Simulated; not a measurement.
ZnPt:
```
ZnPt
1.0
    2.87685     0.00000     0.00000
    0.00000     2.87685     0.00000
    0.00000     0.00000     3.52660
Pt Zn
1 1
Direct
  0.00000   0.00000   0.00000
  0.50000   0.50000   0.50000
```

Relaxed with PBE. Special points in fractions of this cell's reciprocal vectors: Γ (0.000, 0.000, 0.000); X (0.000, 0.500, 0.000); M (0.500, 0.500, 0.000); Z (0.000, 0.000, 0.500); R (0.000, 0.500, 0.500); A (0.500, 0.500, 0.500).

Problem. List the band energies nearest the Fermi level at these points for DFT-PBE with PAW potentials.

Solution. In eV from the Fermi level; about four levels below and three above (degenerate sets whole), none deeper than 8.9 eV; points with the same levels are listed once.

```
k                    below                above
-  -----------------------  -------------------
Γ  -3.90 -1.48 -1.48 -0.93       2.47 8.34 8.34
X  -4.15 -4.08 -2.58 -1.57       1.15 9.07 9.66
M  -2.52 -2.52 -0.33 -0.33       0.18 5.00 5.46
Z  -2.35 -2.35 -1.87 -0.99    12.29 13.57 13.57
R  -1.78 -1.55 -1.22 -1.18      3.04 4.11 13.47
A  -5.52 -4.97 -4.97 -1.26  0.19 2.71 5.12 5.12
```

Space group P4/mmm (L1₀ or tetragonal B2). The workflow started from an entry of the Crystallography Open Database (COD). Its standing as an ambient phase is unchecked. Symmetry was held in the PBE relaxation; its stability against distortions is not shown here. No spin polarisation was allowed. Spin–orbit coupling is left out wherever it is not named.

Potentials: the later of the program's two PAW sets.
